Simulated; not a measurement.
Computed with an electronic-structure code (plane waves, PAW, 600 eV cutoff): PBEsol, scalar-relativistic, no spin polarisation, 8×8×6 k-mesh, Gaussian smearing of 0.05 eV; PAW files: the program's generated set soft_2.

A compound XHg has these computed properties.

```json
{
 "Space group": "Cmcm (No. 63)",
 "Conventional cell": "a = 4.057 Å, b = 12.471 Å, c = 5.067 Å, α = 90.00°, β = 90.00°, γ = 90.00°",
 "Volume": "32.05 Å³/atom",
 "Band gap": "zero (metallic)",
 "Density of states at the Fermi level": "1.1 states/(eV·atom)",
 "f electrons (orthogonalised atomic orbitals)": "X 0.45",
 "Formation energy from the elements (0 K, uncorrected)": "-0.50 eV/atom"
}
```

Sites: X on 4c, Hg on 4c.

Question: Which element is X?
A. Ra
B. Pa
C. Ac
D. Fr

Answer: C. X is Ac, so the compound is AcHg.

The structure was built from a prototype; whether the compound forms in it isn't claimed.

Scalar-relativistic only: spin–orbit splittings of the heavy atoms' levels are missing.

Time and hardware: the PBEsol single point behind this (4 atoms in its input) took 68 s of wall time on 4 threads (processor not recorded). The program was a development build.
